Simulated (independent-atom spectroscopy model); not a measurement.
Simulated: refractive index n = 1 − δ + i β from Henke atomic scattering factors, independent atoms; the tables cover 30 eV to 30 keV.

The intended calculation: Mg₄Te₃S, density 3.395 g/cm³, photon energy 12398.4 eV.

Question: This was typed. What does the program do?

```yaml
formula: MgTe3S4
density: 3.395   # g/cm3
photon_energy: 12398.4   # eV
```

Answer: It runs and returns δ = 3.993e-06, β = 1.836e-07. The atom counts were typed in reverse order, MgTe₃S₄ for Mg₄Te₃S. The sound input gives δ = 3.954e-06 and β = 1.830e-07.
